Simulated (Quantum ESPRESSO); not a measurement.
Kohn-Sham bands of ZnSe (wurtzite)

```yaml
crystal:
  lattice:
    - [3.99684, 0.00000, 0.00000]
    - [-1.99842, 3.46136, 0.00000]
    - [0.00000, 0.00000, 6.56955]
  atoms:
    - { symbol: Zn, position: [0.33333, 0.66667, 0.00052] }
    - { symbol: Zn, position: [0.66667, 0.33333, 0.50052] }
    - { symbol: Se, position: [0.33333, 0.66667, 0.37448] }
    - { symbol: Se, position: [0.66667, 0.33333, 0.87448] }
```

Cell from Materials Project (mp-380), symmetrised, no further relaxation. COD (Crystallography Open Database) has the formula in 2 space groups, this one among them (matched by group alone). Level: LDA, no spin polarisation, no spin-orbit coupling; pw.x of Quantum ESPRESSO at 69 Ry with PseudoDojo potentials, 6×6×4 k-points, Wannier90. Density: 12×12×6 mesh, cold smearing 0.01 Ry. Spin-orbit coupling, left out, would split the p-like bands by a few tenths of an eV.

Question: List the Kohn-Sham levels between −8 and 4.1 eV relative to the valence-band maximum at the high-symmetry points, as a band run of pw.x on that density gives them (levels within 2 meV counted together).

Answer: 
| point | k (reciprocal lattice) | levels (eV) |
|---|---|---|
| Γ | 0.000 0.000 0.000 | -6.68, -6.67 (×2), -6.61 (×2), -6.35 (×2), -6.30 (×2), -6.17, -5.34, -0.90 (×2), -0.10, 0.00 (×2), 1.07, 2.17 |
| M | 0.500 0.000 0.000 | -6.64, -6.59, -6.48, -6.48, -6.45, -6.40, -6.31, -6.27, -6.19, -6.15, -5.03, -4.33, -3.29, -2.21, -1.75, -0.90, 2.95, 3.40 |
| K | 0.333 0.333 0.000 | -6.65, -6.51 (×2), -6.43, -6.37 (×2), -6.34, -6.32, -6.12 (×2), -4.52 (×2), -3.79, -2.36 (×2), -2.14, 3.73 |
| A | 0.000 0.000 0.500 | -6.64 (×4), -6.64 (×2), -6.32 (×4), -3.17 (×2), -0.48 (×4), 2.63 (×2) |
| L | 0.500 0.000 0.500 | -6.64 (×2), -6.52 (×2), -6.42 (×2), -6.30 (×2), -6.16 (×2), -5.04 (×2), -1.68 (×2), -1.62 (×2), 2.74 (×2) |
| H | 0.333 0.333 0.500 | -6.56 (×2), -6.55 (×2), -6.39 (×2), -6.35 (×2), -6.07 (×2), -4.92 (×2), -3.06 (×2), -1.36 (×2), 3.62 (×2) |
